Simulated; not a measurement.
An unnamed-code run. Input:

Unnamed-code input:
```yaml
crystal:
  lattice:
    - [2.9899860481, 1.7262692497, 3.9428042094]
    - [-2.9899860481, 1.7262692497, 3.9428042094]
    - [0.0, -3.4525384995, 3.9428042094]
  atoms:
    - { symbol: B, position: [0.183900726, 0.7175241298, 0.183900726] }
    - { symbol: B, position: [0.816099274, 0.2824758702, 0.816099274] }
    - { symbol: B, position: [0.183900726, 0.183900726, 0.7175241298] }
    - { symbol: B, position: [0.816099274, 0.816099274, 0.2824758702] }
    - { symbol: B, position: [0.7175241298, 0.183900726, 0.183900726] }
    - { symbol: B, position: [0.2824758702, 0.816099274, 0.816099274] }
    - { symbol: B, position: [0.0127875877, 0.3265603778, 0.0127875877] }
    - { symbol: B, position: [0.9872124123, 0.6734396222, 0.9872124123] }
    - { symbol: B, position: [0.0127875877, 0.0127875877, 0.3265603778] }
    - { symbol: B, position: [0.9872124123, 0.9872124123, 0.6734396222] }
    - { symbol: B, position: [0.3265603778, 0.0127875877, 0.0127875877] }
    - { symbol: B, position: [0.6734396222, 0.9872124123, 0.9872124123] }
    - { symbol: P, position: [0.405125794, 0.405125794, 0.405125794] }
    - { symbol: P, position: [0.594874206, 0.594874206, 0.594874206] }
kpoints:
  mp_grid: { grid: [6, 6, 6] }
  band_path:
    path:
      - [[0.0, 0.0, 0.0], [0.5, 0.5, 0.5], [0.7055378847, 0.2944621153, 0.5]]  # Γ-T-H_2
      - [[0.5, -0.2944621153, 0.2944621153], [0.5, 0.0, 0.0], [0.0, 0.0, 0.0], [0.3972310576, -0.3972310576, 0.0]]  # H_0-L-Γ-S_0
      - [[0.6027689424, 0.0, 0.3972310576], [0.5, 0.0, 0.5], [0.0, 0.0, 0.0]]  # S_2-F-Γ
      - [VBM, CBM]
    npoints: 9
hamiltonian:
  xc: r2scan
  pseudopotentials: { kind: paw }
scf:
  n_extra_bands: 28
  convergence: { dr2_threshold: 0.0000000001 }
  occupations: { method: fixed }
checkpoint: { write: static.run }
output:
  forces: true
  stress: true
  eigenvalues: true
  cutoff_correction: 700 eV
  dos:
    e_range: [-15.0, 12.0]
    de: 0.05
    nscf_kmesh: { grid: [9, 9, 9] }
    projected: { site_lists: { cell: [B, P] } }
```

Output (shortened):

```
Pseudopotentials: kind: paw
Pseudopotential: B, paw, valence charge 3
Pseudopotential: P, paw, valence charge 5
Functional definition: r2SCAN
Crystal: 14 atoms, lattice volume = 122.105 Å³
Basis set: ecut = 500 eV, 3093 PW (Γ), exchange–correlation on 160×160×160 points (64 copies of the dense FFT grid, shifted against one another)
Bands: 51, of which v1, the nominal top of the filled ones, is band 23 counted from 1 (22 counted from 0)
Symmetry: 12 space group operations
Space group: R-3m (ITA 166), of the structure as read, at distance tolerance 5.0e-5 Å
k-points: 32 of 216
PAW frozen core: B, regenerated for the run's functional
PAW frozen core: P, regenerated for the run's functional
Initial wavefunctions: pseudopotential atomic-orbital guess
Eigensolver: davidson
Functional: x = r2scan, c = r2scan; τ floored in thin density (d = 2e-4 eV/Å³)
SCF iter   1: F=—  HF=-3401.247229 eV  |F-HF|=—  |Δ(HF+E_count)|=         —  Δρ=7.20e-3  dr2=1.21e-1  dr2_τ=1.74e0  ethr=1.77e-3  ⟨swp⟩=4.9  Hψ=6166  notcnv=0  defer=812
all-band conjugate gradients solve this SCF's bands
preconditioner: auto → Resta (q_TF=auto, 2.319 Å⁻¹)
SCF iter   2: F=—  HF=-3401.541317 eV  |F-HF|=—  |Δ(HF+E_count)|=   2.94e-1  Δρ=4.48e-3  dr2=2.15e-2  dr2_τ=3.87e-4  ethr=2.63e-4  ⟨swp⟩=2.0  Hψ=2700  notcnv=0  defer=822
SCF iter   3: F=—  HF=-3401.539576 eV  |F-HF|=—  |Δ(HF+E_count)|=   1.74e-3  Δρ=9.38e-4  dr2=6.36e-4  dr2_τ=7.36e-5  ethr=4.66e-5  ⟨swp⟩=2.2  Hψ=1470  notcnv=0  defer=830
SCF iter   4: F=—  HF=-3401.539710 eV  |F-HF|=—  |Δ(HF+E_count)|=   1.34e-4  Δρ=1.78e-4  dr2=2.58e-5  dr2_τ=1.16e-6  ethr=1.38e-6  ⟨swp⟩=2.6  Hψ=1755  notcnv=0  defer=828
SCF iter   5: F=—  HF=-3401.539724 eV  |F-HF|=—  |Δ(HF+E_count)|=   1.41e-5  Δρ=3.01e-5  dr2=1.11e-6  dr2_τ=9.30e-8  ethr=5.61e-8  ⟨swp⟩=2.7  Hψ=1756  notcnv=0  defer=754
SCF iter   6: F=—  HF=-3401.539723 eV  |F-HF|=—  |Δ(HF+E_count)|=   8.11e-7  Δρ=6.77e-6  dr2=4.46e-8  dr2_τ=3.84e-9  ethr=2.41e-9  ⟨swp⟩=2.2  Hψ=1834  notcnv=0  defer=705
SCF iter   7: F=—  HF=-3401.539723 eV  |F-HF|=—  |Δ(HF+E_count)|=   2.92e-8  Δρ=1.37e-6  dr2=1.30e-9  dr2_τ=1.31e-10  ethr=9.70e-11  ⟨swp⟩=2.0  Hψ=1667  notcnv=0  defer=705
SCF iter   8: F=-3401.539723 eV  HF=-3401.539723 eV  |F-HF|=1.09e-11  |Δ(HF+E_count)|=   1.24e-9  Δρ=1.63e-7  dr2=1.99e-11  dr2_τ=1.15e-12  ethr=1.00e-12  ⟨swp⟩=16.2  Hψ=12436  notcnv=0
SCF 1 converged in 8 iterations: F = -3401.539723 eV  dr2 = 1.99e-11
NSCF: frozen V_eff on 32 k-points
NSCF: frozen V_eff on 32 k-points
NSCF: frozen V_eff on 32 k-points
NSCF: frozen V_eff on 32 k-points
NSCF: frozen V_eff on 22 k-points
NSCF: frozen V_eff on 8 k-points
NSCF: frozen V_eff on 18 k-points
NSCF: frozen V_eff on 18 k-points
NSCF: frozen V_eff on 13 k-points
NSCF: frozen V_eff on 5 k-points
NSCF: frozen V_eff on 76 k-points
NSCF: frozen V_eff on 85 k-points
SCF converged after 8 iterations
Free energy (F): -3401.539723 eV
Harris-Foulkes:  -3401.539723 eV  (|F-HF|=1.09e-11)
Internal energy: -3401.539723 eV  (E = F + TS)
E sigma→0 (E₀):  -3401.539723 eV
Estimated correction to a cutoff of 700 eV: -0.005419 eV
Fermi energy:    7.646439 eV
--- Per-component energies (eV) ---
  E_band       = 83.053184
  E_kinetic    = 741.727054
  E_local      = -534.024361  (includes V_loc(G=0)·N_el)
  E_nonlocal   = 199.570934
  E_hartree    = 164.328888
  E_xc         = -499.214930
  E_vxc        = -633.018355  (∫ρ·V_xc dr)
  E_paw        = -2112.507373  (= ΣΔE_a)
  E_vpaw       = -49.425000  (= ΣTr[D̂ρ^β])
  E_aug_tail   = -0.000017  (compensation charges beyond the density's cutoff)
  E_vtau       = 29.565148  (kinetic-family band-sum trace: ∫τ·v_τ [+ j·A + Jᵃ·Aᵃ] dr)
  E_ewald      = -1361.016930
  E_core_change = -0.402989  (= ΣΔE_core)
  E_smearing   =  0.000000  (= −TS)
  E_closure    = 0.000000  (closes the sum)
  Σ components = -3401.539723   (vs F -3401.539723, Δ=0.00e0)
  [band-id]    e_kinetic+e_local+e_nonlocal+2·e_hartree+e_vxc+e_vpaw+e_augmentation_tail+e_vtau = 83.053179   (vs E_band 83.053184, Δ=-4.70e-6)
--- Forces (eV/Å), atoms counted from 1 ---
  atom   1  B     -0.00062951     0.00036345    -0.00190641
  atom   2  B      0.00062951    -0.00036345     0.00190641
  atom   3  B      0.00000000    -0.00072689    -0.00190641
  atom   4  B      0.00000000     0.00072689     0.00190641
  atom   5  B      0.00062951     0.00036345    -0.00190641
  atom   6  B     -0.00062951    -0.00036345     0.00190641
  atom   7  B     -0.00037798     0.00021823    -0.00124981
  atom   8  B      0.00037798    -0.00021823     0.00124981
  atom   9  B      0.00000000    -0.00043645    -0.00124981
  atom  10  B      0.00000000     0.00043645     0.00124981
  atom  11  B      0.00037798     0.00021823    -0.00124981
  atom  12  B     -0.00037798    -0.00021823     0.00124981
  atom  13  P      0.00000000     0.00000000     0.00565833
  atom  14  P      0.00000000     0.00000000    -0.00565833
  max |Σ_I F_I| component: 2.49e-17 eV/Å
--- Stress (GPa, compression-positive) ---
       -0.013399       0.000000       0.000000
        0.000000      -0.013399       0.000000
        0.000000       0.000000       0.009353
  P = ⅓ Tr σ = -0.0058 GPa (-0.058 kbar)
  The stress holds the Pulay correction. Without it, at fixed plane waves, as pw.x and ABINIT print it: P = -0.0242 GPa
  The stress includes an estimate of the error left by incomplete SCF convergence (largest component 0.0000 GPa).
--- Band table (eV; the first three rows and the last of 32) ---
  k-point 0: bands = ["-8.0838", "-4.6764", "-3.1306", "-3.1306", "-2.8769", "-1.6165", "-0.2946", "-0.2946", "0.8349", "0.8349", "1.4940", "2.2684", "2.5235", "2.5235", "3.8313", "5.2532", "5.2532", "5.4146", "6.1473", "7.1828", "7.1828", "7.5803", "7.5803", "12.3249", "12.3981", "12.3981", "12.5741", "13.4613", "13.4613", "15.5756", "15.8578", "15.9332", "16.5200", "16.5200", "16.7927", "16.7927", "17.0318", "17.2723", "18.0810", "18.0810", "18.2085", "18.2085", "18.4269", "18.4269", "19.1701", "19.1701", "21.5384", "21.8755", "21.9436", "23.4871", "23.4871"]
  k-point 1: bands = ["-7.9669", "-5.0789", "-3.1358", "-3.0150", "-2.8182", "-1.9292", "-0.1660", "0.0530", "0.5231", "1.1977", "1.6049", "1.7522", "3.0501", "3.4229", "4.1813", "4.4661", "4.8288", "5.4521", "6.4713", "6.7396", "6.9973", "7.1683", "7.6025", "11.8512", "12.3668", "12.8335", "12.9020", "13.6003", "13.7423", "14.9567", "15.0342", "15.5377", "16.2793", "16.4128", "16.7382", "17.1476", "17.1488", "17.5477", "17.9190", "17.9435", "18.0107", "18.7672", "18.8646", "19.0144", "19.9702", "20.6918", "21.1638", "21.6995", "22.9260", "23.0206", "23.3086"]
  k-point 2: bands = ["-7.6520", "-5.8107", "-3.1409", "-3.0785", "-2.4486", "-2.3497", "-0.2003", "0.1335", "0.5265", "1.4166", "2.2165", "2.6647", "3.0862", "3.5402", "4.3306", "4.7976", "5.0809", "5.4491", "5.7828", "5.7832", "6.4312", "6.7479", "7.6014", "10.9530", "12.2645", "12.3741", "12.9196", "14.1397", "14.4264", "14.6054", "15.2455", "15.4147", "15.9310", "16.2847", "16.8159", "17.1688", "17.3763", "17.7242", "17.8963", "18.0027", "18.8236", "18.8974", "19.8733", "20.0368", "20.8195", "21.2298", "21.3660", "21.9022", "22.4765", "22.6398", "23.1382"]
  k-point 31: bands = ["-7.2878", "-5.4243", "-3.4355", "-3.4355", "-3.2979", "-3.1964", "-0.8092", "-0.8092", "1.9944", "1.9944", "2.3785", "3.4282", "4.2758", "4.2758", "4.6421", "4.6421", "5.2466", "5.9927", "6.4463", "6.4463", "6.8134", "6.8134", "7.6464", "10.8869", "11.6248", "11.7279", "12.5212", "12.5212", "13.2734", "13.2734", "14.2004", "14.2004", "14.8952", "14.9505", "15.0678", "15.0678", "17.3349", "18.2681", "18.2681", "18.9735", "19.0013", "19.0013", "19.0917", "19.0917", "20.5932", "23.2484", "23.2484", "23.2718", "23.5138", "23.5138", "23.8459"]
  band table: 51 of 51 bands, residual norms ≤ 1.0e-3 eV
```

Cost: about 100 core-seconds (a rough figure) on shared cores.

The first step of the workflow began from a Materials Project structure, measured or hypothetical; the Crystallography Open Database copy checked does not list it. Its standing as an ambient phase is unchecked. The r²SCAN relaxation kept the symmetry of its start; whether a distortion lowers the energy is not shown.

Potentials: the later of the program's two PAW sets.

The unnamed code is a plane-wave DFT program.
